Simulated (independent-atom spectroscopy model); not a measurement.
# Angle-resolved photoemission from 1.7 nm InP on GaAs

Calculated: angle-resolved photoelectron peak ratio of a uniform film on a substrate, with effective attenuation lengths from TPP-2M inelastic mean free paths (nominal band gaps) corrected for elastic scattering by the single-scattering albedo, Dirac-Hartree-Slater cross sections, magic-angle geometry in the dipole approximation. Angles are from the surface normal. Film InP (4.35 g/cm³) on GaAs (5.32 g/cm³), photon energy 1253.6 eV, peaks In 3d5/2 (film) and As 3p3/2 (substrate).

Attenuation lengths: 1.68 nm for the film peak in the film, 2.19 nm for the substrate peak in the film and 1.98 nm in the substrate.

The ratio is R = R∞·[1 − exp(−d/(L_f cos θ))]/exp(−d/(L_s cos θ)), with L_f and L_s the first two lengths and R∞ = 3.714 the ratio of the bulk signals, which holds the third.

| emission angle (°) | film/substrate ratio |
| --- | --- |
| 0 | 5.14 |
| 10 | 5.25 |
| 20 | 5.60 |
| 30 | 6.28 |
| 40 | 7.51 |
| 45 | 8.48 |
| 50 | 9.86 |
| 55 | 11.9 |
